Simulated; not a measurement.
PaHg3, relaxed from a TiAl3-type start to space group Fm-3m (read at 0.02 Å)

The computed numbers are results of PBE, scalar-relativistic (collinear spin) in a plane-wave PAW code at 420 eV, Γ-centred 10×10×10 mesh, 0.05 eV Gaussian smearing; PAW files: the program's generated set soft_2.

```
CELL_PARAMETERS angstrom
-2.56838 2.56838 3.62661
2.56838 -2.56838 3.62661
2.56838 2.56838 -3.62661
ATOMIC_POSITIONS crystal
Pa 0.00000 0.00000 0.00000
Hg 0.50000 0.50000 0.00000
Hg 0.75000 0.25000 0.50000
Hg 0.25000 0.75000 0.50000
```

This is a trial structure made by placing the elements on a prototype's sites, so it needn't be the stable form.

Magnetic state: ferromagnetic, site spin moments Pa 0.56 μB.

The geometry was relaxed with PBE and stays fixed; the gap of the first row includes a band path, the others are on their meshes. A negative pressure means that the level wants a smaller cell.

```
level    k-mesh  gap (eV)  P (GPa)  largest spin moment (μB)  f electrons (Löwdin)  rough cost (core-min)
  PBE  10×10×10     metal      0.0                      0.56                  1.97                      –
```

(1) One more run on this cell gave a gap of zero (metallic), a pressure of -5.0 GPa, a largest spin moment of 0.43 μB. Which level was it?
A. LDA (10×10×10)
B. r²SCAN (10×10×10, 500 eV)
C. PBEsol (10×10×10)

(2) One more run on this cell gave a gap of zero (metallic), a pressure of -7.6 GPa, a largest spin moment of 0.00 μB. Which level was it?
A. r²SCAN (10×10×10, 500 eV)
B. LDA (10×10×10)
C. PBEsol (10×10×10)

Answers:

(1) C.

(2) B.

The levels offered and not asked for:
```tsv
level	k-mesh	gap (eV)	P (GPa)	largest spin moment (μB)	f electrons (Löwdin)	rough cost (core-min)
r²SCAN	10×10×10, 500 eV	metal	-0.3	1.14	1.94	6
```

**Why the levels differ.**

The pressures rise from LDA over PBEsol to PBE. The gradient terms favour an uneven density and so weaken the binding; PBEsol's are smaller than PBE's, and LDA has none.

No row holds spin–orbit coupling, which matters for elements this heavy.

The run wasn't fully tested for a lower electronic state.

r²SCAN ended with other occupations of the open shell than the first row, so part of its shift is a change of state.

Levels after the first row that show no cost went on from its state.

Pressures are a third of the stress tensor's trace; costs are rough, on shared cores.
